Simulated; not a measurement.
An input:

Input:
```yaml
crystal:
  lattice:
    - [2.7526685114, 0.0, 0.0]
    - [0.0, 2.7526685114, 0.0]
    - [0.0, 0.0, 2.7526685114]
  atoms:
    - { symbol: Be, position: [0.5, 0.5, 0.5] }
    - { symbol: Rh, position: [0.0, 0.0, 0.0] }
kpoints:
  mp_grid: { grid: [11, 11, 11] }
  band_path:
    path:
      - [[0.0, 0.0, 0.0], [0.0, 0.5, 0.0], [0.5, 0.5, 0.0], [0.0, 0.0, 0.0], [0.5, 0.5, 0.5], [0.0, 0.5, 0.0]]  # Γ-X-M-Γ-R-X
      - [[0.5, 0.5, 0.5], [0.5, 0.5, 0.0]]  # R-M
    npoints: 12
basis: { xc_grid: 2 }
hamiltonian:
  xc: pbesol
  pseudopotentials: { paw: { folder: ./paw }, kind: paw_fr }
magnetization: { noncollinear: true, spin_orbit: true }
scf:
  n_extra_bands: 13
  convergence: { dr2_threshold: 0.0000000001 }
  occupations: { method: gaussian, width: 0.05 }
output: { eigenvalues: true }
```

**Question.** How many symmetry operations and irreducible k-points will the run report?

**Answer.** 48 operations, 56 of 1331 k-points.

**Question.** With a cutoff of 420 eV, how many plane waves at Γ?

**Answer.** 437.

It took around 8 core-seconds (rough) on shared server cores.

Space group Pm-3m (CsCl type). A made-up cell: these elements were put on the sites of a structure type; the Crystallography Open Database copy checked does not list it. Whether it is the stable phase at ambient conditions was not checked. Symmetry was held in the PBEsol relaxation; of distortions, only those at the zone centre were tested. No spin polarisation was allowed.

Potentials: the earlier of the program's two PAW sets. The files were generated under PBE; for other functionals the program regenerates the frozen cores, and for LDA and PBEsol the local potential too.

The program is a plane-wave DFT code.
